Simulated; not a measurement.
Input and command of a calculation (plane waves; scalar-relativistic PAW potentials unless the input names others):

```yaml
crystal:
  lattice:
    - [4.4346324156, 0.0, 0.0]
    - [0.0, 4.2815887478, 0.0]
    - [0.0, 0.0, 8.3885195888]
  atoms:
    - { symbol: Ba, position: [0.5, 0.5, 0.7485382141] }
    - { symbol: Ba, position: [0.5, 0.5, 0.2405384348] }
    - { symbol: Sc, position: [0.0, 0.0, -0.0206247012] }
    - { symbol: Cu, position: [0.0, 0.0, 0.512408606] }
    - { symbol: O, position: [0.0, 0.5, -0.0018422009] }
    - { symbol: O, position: [0.5, 0.0, 0.0060018029] }
    - { symbol: O, position: [0.0, 0.0, 0.7274506791] }
    - { symbol: O, position: [0.0, 0.0, 0.2875291653] }
basis:
  ecutwfc: 420
kpoints:
  mp_grid: { grid: [8, 8, 4] }
hamiltonian:
  xc: pbe
scf:
  occupations: { method: tetrahedron }
  convergence: { dr2_threshold: 1.0e-09 }
output:
  forces: true
  eigenvalues: true
  stress: true
```

```bash
dft run input.yaml --threads 1 --pin off --max-ram 2560MiB --backend cpu --events-out ev --progress --plain --runs-dir out
```

Abridged log:
```
Warning: output.forces, output.stress, relax.cell or npt_langevin: where a Kohn–Sham band that disperses or a degenerate level is filled in part under the method tetrahedron, the forces or the stress that this run publishes need not agree with its energy (scf.occupations.method in the input reference, under Limitations); prefer a smearing scheme for the forces or the stress
Warning: output.stress: scf.convergence.dr2_threshold = 1e-9 eV is looser than the 8e-10 eV advised for a printed stress (1e-10 eV for each atom of the cell: 8). ...
Basis set: ecut = 420 eV, 3133 PW (Γ), exchange–correlation on 60×60×120 points (8 copies of the dense FFT grid, shifted against one another)
Bands: 45, of which v1, the nominal top of the filled ones, is band 37 counted from 1 (36 counted from 0)
Symmetry: 4 space group operations
k-points: 75 of 256 (time reversal used)
SCF iter   1: F=—  HF=-22939.246195 eV  |F-HF|=—  |Δ(HF+E_count)|=         —  Δρ=1.74e-3  dr2=5.11e-3  ethr=1.77e-3  ⟨swp⟩=6.8  Hψ=16127  notcnv=0
SCF iter   2: F=—  HF=-22939.247326 eV  |F-HF|=—  |Δ(HF+E_count)|=   1.13e-3  Δρ=1.15e-3  dr2=1.49e-3  ethr=6.90e-6  ⟨swp⟩=3.1  Hψ=7494  notcnv=0  defer=183
SCF iter   3: F=—  HF=-22939.247473 eV  |F-HF|=—  |Δ(HF+E_count)|=   1.47e-4  Δρ=6.08e-4  dr2=5.61e-4  ethr=2.01e-6  ⟨swp⟩=2.6  Hψ=5567  notcnv=0  defer=183
SCF iter   4: F=—  HF=-22939.247815 eV  |F-HF|=—  |Δ(HF+E_count)|=   3.42e-4  Δρ=9.14e-4  dr2=1.03e-3  ethr=7.59e-7  ⟨swp⟩=3.0  Hψ=6642  notcnv=0  defer=183  recentre
SCF iter   5: F=—  HF=-22939.247668 eV  |F-HF|=—  |Δ(HF+E_count)|=   1.48e-4  Δρ=1.73e-4  dr2=7.34e-5  ethr=7.59e-7  ⟨swp⟩=2.8  Hψ=6529  notcnv=0  defer=183
SCF iter   6: F=—  HF=-22939.247739 eV  |F-HF|=—  |Δ(HF+E_count)|=   7.13e-5  Δρ=9.21e-5  dr2=1.32e-5  ethr=9.92e-8  ⟨swp⟩=3.2  Hψ=7398  notcnv=0  defer=183
SCF iter   7: F=—  HF=-22939.247737 eV  |F-HF|=—  |Δ(HF+E_count)|=   1.94e-6  Δρ=3.52e-5  dr2=2.05e-6  ethr=1.79e-8  ⟨swp⟩=2.5  Hψ=5632  notcnv=0  defer=183
SCF iter   8: F=—  HF=-22939.247735 eV  |F-HF|=—  |Δ(HF+E_count)|=   2.03e-6  Δρ=1.53e-5  dr2=4.33e-7  ethr=2.77e-9  ⟨swp⟩=2.5  Hψ=6326  notcnv=0  defer=183
SCF iter   9: F=—  HF=-22939.247735 eV  |F-HF|=—  |Δ(HF+E_count)|=   2.72e-7  Δρ=1.18e-5  dr2=2.09e-7  ethr=5.85e-10  ⟨swp⟩=3.0  Hψ=6103  notcnv=0  defer=183
SCF iter  10: F=—  HF=-22939.247735 eV  |F-HF|=—  |Δ(HF+E_count)|=   1.66e-8  Δρ=3.55e-6  dr2=2.34e-8  ethr=2.83e-10  ⟨swp⟩=2.7  Hψ=5944  notcnv=0  defer=183
SCF iter  11: F=—  HF=-22939.247735 eV  |F-HF|=—  |Δ(HF+E_count)|=   6.48e-9  Δρ=1.77e-6  dr2=5.36e-9  ethr=3.16e-11  ⟨swp⟩=2.9  Hψ=6080  notcnv=0  defer=183
SCF iter  12: F=—  HF=-22939.247735 eV  |F-HF|=—  |Δ(HF+E_count)|=   2.01e-9  Δρ=2.06e-6  dr2=4.64e-9  ethr=7.25e-12  ⟨swp⟩=3.0  Hψ=6515  notcnv=0  defer=183
SCF iter  13: F=-22939.247735 eV  HF=-22939.247735 eV  |F-HF|=6.55e-11  |Δ(HF+E_count)|=  7.57e-10  Δρ=3.85e-7  dr2=2.38e-10  ethr=1.35e-12  ⟨swp⟩=7.5  Hψ=16056  notcnv=0
SCF 1 converged in 13 iterations: F = -22939.247735 eV  dr2 = 2.38e-10
SCF converged after 13 iterations
Stability not checked: this state was not tested for a lower state beside it, because cold or Methfessel-Paxton smearing, or corrected tetrahedra, fill the levels in a way that the test cannot read (fill_not_monotonic; see scf.lower_state_search)
Free energy (F): -22939.247735 eV
Harris-Foulkes:  -22939.247735 eV  (|F-HF|=6.55e-11)
Internal energy: -22939.247735 eV  (E = F + TS)
E sigma→0 (E₀):  -22939.247735 eV
Fermi energy:    7.202056 eV
--- Forces (eV/Å), atoms counted from 1 ---
  atom   1  Ba     0.00000000     0.00000000     1.55244347
  atom   2  Ba     0.00000000     0.00000000    -1.40587232
  atom   3  Sc     0.00000000     0.00000000     0.87023985
  atom   4  Cu     0.00000000     0.00000000    -1.60912125
  atom   5  O      0.00000000     0.00000000    -0.39743760
  atom   6  O      0.00000000     0.00000000    -0.58616324
  atom   7  O      0.00000000     0.00000000     0.28988716
  atom   8  O      0.00000000     0.00000000     1.28604436
--- Stress (GPa, compression-positive) ---
      -11.168974       0.000000       0.000000
        0.000000      -8.908016       0.000000
        0.000000       0.000000      -9.151352
  P = ⅓ Tr σ = -9.7428 GPa (-97.428 kbar)
```

Apart from outputs and empty bands, the input differs from a reference run on usual settings in scf.convergence.dr2_threshold: not typed → 1e-09; scf.occupations.width: 0.02 → not typed; scf.occupations.method: "gaussian" → "tetrahedron". The reference, at the same geometry (not necessarily relaxed), gave pressure -9.74 GPa, largest force 1.609 eV/Å, gap on the mesh 1.84 eV. This run converged in 13 SCF iterations (reference: 10) with an energy at zero smearing within 0.01 meV/atom of the reference's, pressure -9.74 GPa, largest force 1.609 eV/Å, gap on the mesh 1.84 eV.

The run took 100 s on 1 thread of Intel(R) Xeon(R) Processor @ 2.70GHz, on a shared host, peak memory 0.67 GiB.